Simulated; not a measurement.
ZrIr$_{3}$:
```cif
data_Ir3Zr
_chemical_formula_sum 'Zr1 Ir3'
_space_group_name_H-M_alt 'P 1'
_space_group_IT_number 1
_cell_length_a 3.95542
_cell_length_b 3.95542
_cell_length_c 3.95542
_cell_angle_alpha 90.000
_cell_angle_beta 90.000
_cell_angle_gamma 90.000
loop_
_space_group_symop_operation_xyz
  'x, y, z'
loop_
_atom_site_label
_atom_site_type_symbol
_atom_site_fract_x
_atom_site_fract_y
_atom_site_fract_z
_atom_site_occupancy
Zr1 Zr 0.00000 0.00000 0.00000 1
Ir1 Ir 0.50000 0.50000 0.00000 1
Ir2 Ir 0.00000 0.50000 0.50000 1
Ir3 Ir 0.50000 0.00000 0.50000 1
```

Relaxed with r²SCAN.

### Question
Which orbitals make up the states near the Fermi level in r²SCAN (plane waves, PAW)?

### Answer
Within 0.5 eV of the Fermi level: Ir 5d 71 %, Zr 4d 13 %, Zr 5s 6 %, outside the projected shells 6 %. Projections are on Löwdin-orthogonalised atomic valence shells; empty p or d shells of many metals are not among them.

### Question
Tabulate the density of states.

### Answer
States/eV per cell of 4 atoms, in 0.25 eV bins, energy from the Fermi level.

| E (eV) | total | Ir 5d | Zr 4d | Ir 6s |
|---|---|---|---|---|
| -7.85 | 0.36 | 0.02 | 0.00 | 0.24 |
| -7.60 | 0.42 | 0.03 | 0.01 | 0.28 |
| -7.35 | 0.51 | 0.05 | 0.01 | 0.33 |
| -7.10 | 0.63 | 0.08 | 0.02 | 0.41 |
| -6.85 | 0.91 | 0.17 | 0.04 | 0.57 |
| -6.60 | 1.93 | 0.71 | 0.22 | 0.86 |
| -6.35 | 1.90 | 0.82 | 0.27 | 0.73 |
| -6.10 | 1.89 | 1.04 | 0.32 | 0.47 |
| -5.85 | 2.73 | 1.63 | 0.44 | 0.52 |
| -5.60 | 4.97 | 3.04 | 0.72 | 0.83 |
| -5.35 | 5.46 | 3.79 | 0.71 | 0.68 |
| -5.10 | 5.20 | 4.01 | 0.52 | 0.41 |
| -4.85 | 5.31 | 4.40 | 0.45 | 0.21 |
| -4.60 | 4.61 | 3.87 | 0.41 | 0.14 |
| -4.35 | 3.39 | 2.92 | 0.27 | 0.06 |
| -4.10 | 3.91 | 3.35 | 0.30 | 0.09 |
| -3.85 | 4.68 | 3.94 | 0.46 | 0.11 |
| -3.60 | 4.49 | 3.87 | 0.37 | 0.12 |
| -3.35 | 4.61 | 3.95 | 0.37 | 0.15 |
| -3.10 | 5.59 | 4.69 | 0.43 | 0.27 |
| -2.85 | 4.67 | 3.85 | 0.34 | 0.29 |
| -2.60 | 4.38 | 3.57 | 0.30 | 0.31 |
| -2.35 | 5.44 | 4.52 | 0.51 | 0.22 |
| -2.10 | 8.14 | 6.77 | 0.83 | 0.29 |
| -1.85 | 6.07 | 5.03 | 0.63 | 0.21 |
| -1.60 | 4.54 | 3.75 | 0.46 | 0.16 |
| -1.35 | 4.94 | 4.09 | 0.51 | 0.13 |
| -1.10 | 6.46 | 5.55 | 0.50 | 0.14 |
| -0.85 | 3.81 | 3.15 | 0.31 | 0.11 |
| -0.60 | 3.46 | 2.63 | 0.40 | 0.12 |
| -0.35 | 4.70 | 3.15 | 0.76 | 0.18 |
| -0.10 | 3.09 | 2.24 | 0.39 | 0.10 |
| 0.15 | 2.11 | 1.55 | 0.22 | 0.08 |
| 0.40 | 1.48 | 1.07 | 0.15 | 0.06 |
| 0.65 | 1.31 | 1.04 | 0.11 | 0.04 |
| 0.90 | 1.56 | 1.33 | 0.10 | 0.03 |
| 1.15 | 2.10 | 1.89 | 0.11 | 0.03 |
| 1.40 | 1.77 | 1.61 | 0.09 | 0.02 |
| 1.65 | 0.92 | 0.81 | 0.06 | 0.01 |
| 1.90 | 0.53 | 0.38 | 0.08 | 0.02 |
| 2.15 | 0.55 | 0.18 | 0.27 | 0.03 |
| 2.40 | 1.45 | 0.49 | 0.69 | 0.11 |
| 2.65 | 4.79 | 1.54 | 2.51 | 0.33 |
| 2.90 | 6.24 | 2.11 | 3.44 | 0.36 |
| 3.15 | 3.58 | 1.29 | 1.89 | 0.27 |
| 3.40 | 6.55 | 2.57 | 3.00 | 0.67 |
| 3.65 | 5.67 | 2.09 | 2.72 | 0.53 |
| 3.90 | 1.98 | 0.50 | 1.11 | 0.24 |
| 4.15 | 1.50 | 0.30 | 0.90 | 0.17 |
| 4.40 | 1.48 | 0.28 | 0.90 | 0.14 |
| 4.65 | 1.76 | 0.34 | 1.06 | 0.12 |

Space group Pm-3m (Cu3Au type). The workflow started from a Materials Project entry (that database holds measured and hypothetical structures alike); the Crystallography Open Database files this formula in space group No. 221, but the cells were not matched. Whether it is the stable phase at ambient conditions was not checked. Symmetry was held in the r²SCAN relaxation; its stability against distortions is not shown here. The run is not spin-polarised. Spin–orbit coupling is left out wherever it is not named.

Potentials: the later of the program's two PAW sets.
